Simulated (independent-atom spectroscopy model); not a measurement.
## Ba₃GaP₃: X-ray fluorescence

Material: Ba₃GaP₃, density 4.397 g/cm³ (from a DFT-relaxed cell). Calculated with the Sherman equation for a thick sample under monochromatic light: primary fluorescence only, ideal detector. Only a fixed set of main lines is modelled (Kα, Kβ; from Sc Lℓ, Lη, Lα, Lβ1-4,6,15, Lγ1-3; from Gd Mα and Mβ, which are rough), and Siegbahn partners within 80 eV are merged at their weighted mean. Lines under 1 keV or 0.3 % are left out.

Conditions: 30 keV photons, incidence 90°, take-off 30° from the surface.

```csv
energy (keV),assignment,relative intensity,depth (μm)
3.954,Ba Lℓ,0.51,2.5
4.465,"Ba Lα1,2",18.2,3.4
4.827,Ba Lβ1,13.6,4.1
4.897,"Ba Lβ3,4",11.5,4.3
5.157,"Ba Lβ2,15",4.1,4.9
5.531,Ba Lγ1,1.4,2.5
5.804,"Ba Lγ2,3",1.3,2.2
9.243,"Ga Kα1,2",100.0,6.3
10.263,"Ga Kβ1,3",18.4,8.2
```

The depth is the 1/e sampling depth of each line in this geometry.

No peak is listed for P: its lines are not excited, lie outside the range or fall under the cut.
